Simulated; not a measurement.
ZrIr$_{3}$ (Cu3Au type, Pm-3m) at seven volumes, the unnamed program at the PBE level (PAW), scaled uniformly. One row is withheld.

| V (Å³/atom) | P (GPa) |
|---|---|
| 14.309 | 31.84 |
| 14.781 | ? |
| 15.253 | 8.84 |
| 15.725 | 0.00 |
| 16.196 | -7.43 |
| 16.668 | -13.68 |
| 17.140 | -18.91 |

### Question
Fit the shown pressures and predict the withheld one.

### Answer
P = (3/2)B₀(x^(7/2) − x^(5/2))[1 + (3/4)(B′ − 4)(x − 1)] with x = (V₀/V)^(2/3). Least squares on the six rows gives V₀ = 15.725 Å³/atom, B₀ = 269 GPa, B′ = 4.76. At V = 14.781, x = 1.0421 and P = 19.30 GPa. The run itself gave 19.35 GPa.

The workflow started from an entry of the Crystallography Open Database (COD). Whether it is the stable phase at ambient conditions was not checked. The cell was relaxed with PBE under the symmetry of its start; its stability against distortions is not shown here. No spin polarisation was allowed. Spin–orbit coupling is left out wherever it is not named.

Potentials: the later of the program's two PAW sets.
